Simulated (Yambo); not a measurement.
Yambo run on Cd2TeS (space group P3m1, No. 156). The wavefunctions come from this Quantum ESPRESSO step (PBE, PseudoDojo stringent norm-conserving files, scalar-relativistic):

```
&CONTROL
  calculation = 'nscf'
  pseudo_dir = './pseudo'
  outdir = './out'
/
&SYSTEM
  ibrav = 0
  nat = 4
  ntyp = 3
  ecutwfc = 120.0
  ecutrho = 480.0
  occupations = 'fixed'
  force_symmorphic = .true.
  nbnd = 417
/
&ELECTRONS
  conv_thr = 4e-09
  diago_full_acc = .true.
  diago_thr_init = 1e-08
/
ATOMIC_SPECIES
S 32.0600 S.upf
Cd 112.4140 Cd.upf
Te 127.6000 Te.upf
CELL_PARAMETERS angstrom
  4.348114014141   0.000000000000   0.000000000000
 -2.174057007070   3.765577194797   0.000000000000
  0.000000000000   0.000000000000   7.139711806000
ATOMIC_POSITIONS crystal
S   0.666666667000   0.333333333000   0.119755730700
Cd   0.666666667000   0.333333333000   0.472064604300
Cd   0.000000000333   0.000000000000   0.025183405500
Te   0.000000000333   0.000000000000   0.630996259600
K_POINTS automatic
3 3 2 0 0 0
```

Yambo input:

```
rim_cut
gw0
dyson
el_el_corr
HF_and_locXC
ppa
em1d
RandQpts= 1000000
RandGvec= 1 Ry
EXXRLvcs= 120 Ry
VXCRLvcs= 480 Ry
Chimod= "HARTREE"
% BndsRnXp
 13 | 416 |
%
NGsBlkXp= 12 Ry
% LongDrXp
 1.0 | 1.0 | 1.0 |
%
PPAPntXp= 27.2114 eV
% GbndRnge
 1 | 416 |
%
GTermKind= "BG"
DysSolver= "n"
ExtendOut
% QPkrange
 1 | 1 | 35 | 36 |
 2 | 2 | 35 | 36 |
 5 | 5 | 35 | 36 |
 6 | 6 | 35 | 36 |
%
```

k points by index: 1 = Γ, 2 = A, 5 = K, 6 = H.

Table of the .qp output:

```
#    K-point    Band    Eo [eV]    E [eV]    E-Eo [eV]    Vxc [eV]    Vnlxc [eV]    Sc|Eo [eV]    Sc|E [eV]    dSc/dw|Eo [eV]    Re(Z)    Im(Z)
#
    1    35    0.000000    -0.690567    -0.690567    -14.41149    -16.60912    1.328384    1.507058    -7.039576    0.794468    -0.001404
    1    36    0.102922    0.099115    -0.003807    -11.06414    -7.218735    -3.850106    -3.849213    -6.570171    0.805508    -0.001365
    2    35    -0.110644    -0.806365    -0.695721    -14.13821    -16.34034    1.327551    1.506408    -6.994589    0.795513    -0.001406
    2    36    1.337816    1.389762    0.051946    -11.21908    -7.065228    -4.089100    -4.101911    -6.695747    0.802524    -0.001395
    5    35    -2.113333    -2.960924    -0.847591    -12.63751    -15.47239    1.757794    1.987289    -7.366775    0.786950    -0.001508
    5    36    3.362662    3.125526    -0.237136    -8.672441    -5.102182    -3.861088    -3.807395    -6.164540    0.815297    -0.001381
    6    35    -1.331130    -2.074798    -0.743668    -13.45095    -15.83670    1.444396    1.642076    -7.232264    0.790024    -0.001442
    6    36    2.895991    2.937623    0.041632    -11.04700    -6.889201    -4.106043    -4.116166    -6.596596    0.804878    -0.001393
```
(The two width columns are left out.) Convergence of these settings isn't established.

Spin-orbit coupling is not included.

Geometry relaxed with PBEsol.

The structure is a Materials Project entry; no match was found in the copy of COD used, and its stability was not checked.
